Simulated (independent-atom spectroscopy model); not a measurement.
LaNi₄Rh: ion backscattering

Material: LaNi₄Rh, density 9.001 g/cm³ (from a DFT-relaxed cell). Simulated ion backscattering from a thin film (Rutherford cross sections with L'Ecuyer screening, mean atomic weights, no energy loss or resonances); ideal resolution, and atoms about as light as the ion give no peak.

Input settings:

```yaml
task: "rbs"
elements: ["La", "Ni", "Rh"]
counts: [1, 4, 1]
density: 9.001   # g/cm^3
ion: "He"
ion_energy: 2.0   # MeV
scattering_angle: 150   # deg
```

Conditions: 2 MeV ⁴He ions, scattering angle 150°.

```tsv
energy (keV)	assignment	relative intensity	kinematic factor	cross section (b/sr)
1550	Ni	96.5	0.7750	1.15
1730	Rh	62.4	0.8648	2.98
1796	La	100.0	0.8980	4.78
```
